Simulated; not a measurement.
# Sn2OF2: vacancy hop by nudged elastic band

Input:

```yaml
crystal:
  lattice:
    - [4.617931, 4.011877, 0.0]
    - [4.617931, -4.011877, 0.0]
    - [1.385756, 0.0, -9.986674]
  atoms:
    - { symbol: O, position: [0.39615641, 0.39037249, 0.35142232] }
    - { symbol: F, position: [0.85542432, 0.49373478, 0.39778522] }
    - { symbol: F, position: [0.50369146, 0.14698533, 0.09712109] }
    - { symbol: F, position: [0.14725755, 0.50310089, 0.09840547] }
    - { symbol: F, position: [0.49700461, 0.85398129, 0.39890244] }
    - { symbol: Sn, position: [0.30038975, 0.70609462, 0.24751524] }
    - { symbol: Sn, position: [0.70420865, 0.29639304, 0.25372817] }
    - { symbol: Sn, position: [0.21861049, 0.21426184, 0.49490046] }
    - { symbol: Sn, position: [0.7861948, 0.77950753, 0.0059649] }
    - { symbol: O, position: [0.39242576, 0.39886636, 0.84597957] }
    - { symbol: O, position: [0.60961422, 0.61644791, 0.64915765] }
    - { symbol: F, position: [0.85482674, 0.4981711, 0.90015943] }
    - { symbol: F, position: [0.50517936, 0.14475243, 0.59736549] }
    - { symbol: F, position: [0.14839829, 0.50506126, 0.60055278] }
    - { symbol: F, position: [0.4865198, 0.85934893, 0.90181777] }
    - { symbol: Sn, position: [0.29975745, 0.70453734, 0.74844226] }
    - { symbol: Sn, position: [0.70559242, 0.29578132, 0.7509589] }
    - { symbol: Sn, position: [0.22261291, 0.21352513, 0.99342632] }
    - { symbol: Sn, position: [0.78354892, 0.78031321, 0.50860593] }
kpoints:
  mp_grid: { grid: [2, 2, 2] }
magnetization:
  spin_polarized: false
scf:
  occupations: { method: fermi_dirac, width: 0.1 }
hamiltonian:
  pseudopotentials: { kind: paw }
  xc: pbe
basis:
  ecutwfc: 420
neb:
  images: 3
  relax_end_points: true
  climbing: true
  f_tol: 0.1
  max_iterations: 40
  order_check: false
  final_atoms:
    - { symbol: O, position: [0.61021941, 0.60162903, 0.15403306] }
    - { symbol: F, position: [0.85542432, 0.49373478, 0.39778522] }
    - { symbol: F, position: [0.50369146, 0.14698533, 0.09712109] }
    - { symbol: F, position: [0.14725755, 0.50310089, 0.09840547] }
    - { symbol: F, position: [0.49700461, 0.85398129, 0.39890244] }
    - { symbol: Sn, position: [0.30038975, 0.70609462, 0.24751524] }
    - { symbol: Sn, position: [0.70420865, 0.29639304, 0.25372817] }
    - { symbol: Sn, position: [0.21861049, 0.21426184, 0.49490046] }
    - { symbol: Sn, position: [0.7861948, 0.77950753, 0.0059649] }
    - { symbol: O, position: [0.39242576, 0.39886636, 0.84597957] }
    - { symbol: O, position: [0.60961422, 0.61644791, 0.64915765] }
    - { symbol: F, position: [0.85482674, 0.4981711, 0.90015943] }
    - { symbol: F, position: [0.50517936, 0.14475243, 0.59736549] }
    - { symbol: F, position: [0.14839829, 0.50506126, 0.60055278] }
    - { symbol: F, position: [0.4865198, 0.85934893, 0.90181777] }
    - { symbol: Sn, position: [0.29975745, 0.70453734, 0.74844226] }
    - { symbol: Sn, position: [0.70559242, 0.29578132, 0.7509589] }
    - { symbol: Sn, position: [0.22261291, 0.21352513, 0.99342632] }
    - { symbol: Sn, position: [0.78354892, 0.78031321, 0.50860593] }
```

The command:

```bash
dft run input.yaml --threads 4 --pin off --max-ram 8192MiB --backend cpu --events-out ev --progress --plain --runs-dir out
```

Origin of the cell: a database entry, scaled a little.

The cell is 1×1×2 cells of Sn2OF2 with one O taken out; atom 1 (O) hops into the empty site, 2.60 Å away before the end points are relaxed. All atoms were shaken by about 0.02 Å first.

Output (shortened):

```
Warning: neb: disabling space-group detection — the band's intermediate images generally break the endpoint symmetry, so no spatial operation reduces the k-mesh or symmetrises the density, ex […]
Pseudopotentials: kind: paw
Pseudopotential: O, paw, valence charge 6, recommended cutoff 420 eV (normal), O.paw
Pseudopotential: F, paw, valence charge 7, recommended cutoff 420 eV (normal), F.paw
Pseudopotential: Sn, paw, valence charge 14, recommended cutoff 420 eV (normal), Sn.paw
Functional definition: PBE
  exchange = pbe_x(kappa = kappa, mu = beta*pi^2/3)
  correlation = pbe_c(beta = beta)
parallel-image band execution: 3 concurrent image workers
NEB image 0
Crystal: 19 atoms, lattice volume = 370.038 Å³
Basis set: ecut = 420 eV, 7249 PW (Γ), exchange–correlation on 90×90×144 points (8 copies of the dense FFT grid, shifted against one another)
[… 9 lines left out …]
Initial density: superposition of atomic densities (neutral atoms: chi_scale 0, normalization atom), corrected by the library's trained network
Functional: x = pbe(κ = 0.804, μ = 0.219515), c = pbe(β = 0.066725)
SCF iter   1: F=—  HF=-56366.459118 eV  Δρ=3.06e-3  dr2=7.40e-2  defer=2
SCF iter   2: F=—  HF=-56366.448822 eV  Δρ=1.68e-3  dr2=1.86e-2  defer=4
SCF iter   3: F=—  HF=-56366.446682 eV  Δρ=1.31e-3  dr2=5.68e-3  defer=4
[… 3 lines left out …]
SCF iter   7: F=—  HF=-56366.445735 eV  Δρ=1.65e-5  dr2=1.17e-6  defer=8
SCF iter   8: F=—  HF=-56366.445736 eV  Δρ=1.04e-5  dr2=3.64e-7  defer=8
SCF iter   9: F=-56366.445737 eV  HF=-56366.445737 eV  Δρ=3.75e-6  dr2=5.34e-8
NEB iter   1: max|band force component| = 2.405e1 eV/Å  barrier→ = 9.3979 eV  barrier← = 9.3977 eV  Δτ_max = 0.1963 Å  (50 SCF iters)
NEB iter   2: max|band force component| = 6.797e0 eV/Å  barrier→ = 3.6735 eV  barrier← = 3.6733 eV  Δτ_max = 0.1226 Å  (29 SCF iters)
NEB iter   3: max|band force component| = 3.321e0 eV/Å  barrier→ = 2.8146 eV  barrier← = 2.8144 eV  Δτ_max = 0.0986 Å  (27 SCF iters)
NEB iter   4: max|band force component| = 9.671e-1 eV/Å  barrier→ = 2.4875 eV  barrier← = 2.4874 eV  Δτ_max = 0.0497 Å  (27 SCF iters)
NEB iter   5: max|band force component| = 1.939e-1 eV/Å  barrier→ = 2.4446 eV  barrier← = 2.4444 eV  CI = image 2  Δτ_max = 0.0199 Å  (24 SCF iters)
NEB iter   6: max|band force component| = 7.874e-2 eV/Å  barrier→ = 2.4394 eV  barrier← = 2.4393 eV  CI = image 2  Δτ_max = 0.0000 Å  (23 SCF iters)
--- NEB band (5 images, 6 band iterations, 180 SCF iterations, 97 more in tests of the images' electronic states and relaxations of end points) ---
  forward barrier  = 2.439449 eV
  backward barrier = 2.439268 eV
  lagrangian_above_aufbau_ev (what the smearing adds, to first order; not taken off the barriers): saddle image -0.091687 eV, end points -0.000103 and -0.000104 eV
  climbing image's point = of an order that was not read
  energies are F+E_penalty+E_count in eV, relative to image 0
  image     s (Å)  Δ vs image 0  max|band force component| (eV/Å)
      0    0.0000      0.000000                                 —
      1    0.7961      1.343530                          7.874e-2
  *   2    1.5920      2.439449                          4.791e-2
      3    2.3873      1.342984                          7.366e-2
      4    3.1827      0.000181                                 —
```

The converged band:

```csv
image,path over all atoms (Å),ΔF (eV),O x,y,z (Å)
0,0.00,0.000,4.16,0.00,-3.47
1,0.80,1.344,4.51,0.00,-3.03
2,1.59,2.439,4.97,0.00,-2.49
3,2.39,1.343,5.43,0.00,-1.96
4,3.18,0.000,5.79,0.00,-1.52
```

Highest image (2), forces in eV/Å:

```xyz
19
Lattice="4.618 4.012 0.000 4.618 -4.012 0.000 1.386 0.000 -9.987" Properties=species:S:1:pos:R:3:forces:R:3 pbc="T T T" image=2
O     4.972    0.004   -2.494    0.000   -0.001   -0.001
F     6.808    1.603   -3.976   -0.005   -0.007    0.006
F     3.138    1.606   -1.009    0.001   -0.006   -0.004
F     3.137   -1.595   -1.011    0.001    0.007   -0.004
F     6.808   -1.598   -3.976   -0.004    0.006    0.007
Sn    4.969   -1.969   -2.497   -0.003    0.017    0.001
Sn    4.974    1.977   -2.492    0.003   -0.017    0.004
Sn    2.579    0.002   -5.010   -0.006    0.000    0.006
Sn    7.362    0.005    0.022    0.004    0.001   -0.004
O     4.797    0.004   -8.491   -0.048    0.001   -0.020
O     6.531    0.003   -6.482    0.045   -0.001    0.020
F     7.504    1.472   -8.931   -0.006    0.008    0.003
F     3.824    1.470   -6.039    0.008    0.006   -0.004
F     3.823   -1.465   -6.042    0.009   -0.007   -0.006
F     7.505   -1.463   -8.932   -0.006   -0.008    0.001
Sn    5.664   -1.687   -7.487    0.001    0.020    0.000
Sn    5.664    1.693   -7.486    0.001   -0.020   -0.001
Sn    3.369    0.006   -9.994    0.012    0.001    0.007
Sn    7.960    0.002   -4.980   -0.008   -0.001   -0.011
```

Barrier of this path: 2.44 eV forwards, 2.44 eV backwards, after 6 band iterations.

Caveats: no spin, though holes on the anions or broken bonds may carry moments; the k mesh is coarse if the cell is a metal; a small cell with a neutral vacancy and no spin, whose shape can make like sites unlike; the cell is held at a rescaled volume, and strain moves barriers; the hop was drawn among near neighbours and need not be the easiest path; few images and a loose tolerance, and neither the top nor the ends were tested for their order.

Time: 3 min on 4 threads of Arm Neoverse V2 (shared host), peak memory 1.9 GiB, from the program's own first density.
